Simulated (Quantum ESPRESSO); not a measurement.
NaBH4, space group F-43m (No. 216):

```
CELL_PARAMETERS angstrom
      0.00000     3.01913     3.01913
      3.01913     0.00000     3.01913
      3.01913     3.01913     0.00000
ATOMIC_POSITIONS crystal
  Na 0.00000 0.00000 0.00000
  B  0.50000 0.50000 0.50000
  H  0.61633 0.15101 0.61633
  H  0.61633 0.61633 0.61633
  H  0.15101 0.61633 0.61633
  H  0.61633 0.61633 0.15101
```
The cell comes from the Materials Project (a computed structure). It is NaBH4 in F-43m; whether this form has been observed was not checked. Stability against distortions was not tested.

| site | Wyckoff letter | site symmetry |
|---|---|---|
| Na | a | -43m |
| B | b | -43m |
| H | e | 3m |

Cores are frozen. Against all-electron runs on small test molecules, this scheme's |Vzz| missed by −3 to +1 % on H.

Question: Where does symmetry force the field gradient to vanish or to be axial, and what does PBE PAW (JTH datasets; density from pw.x of a modified build of Quantum ESPRESSO, gradients reconstructed from it by a script) give?

Answer: 
```csv
site,by symmetry,Vzz (a.u.),η_Q
Na,vanishes (cubic site),0,–
B,vanishes (cubic site),0,–
H,"axial, η = 0 (an axis of order 3 or more)",0.184,0.00
```
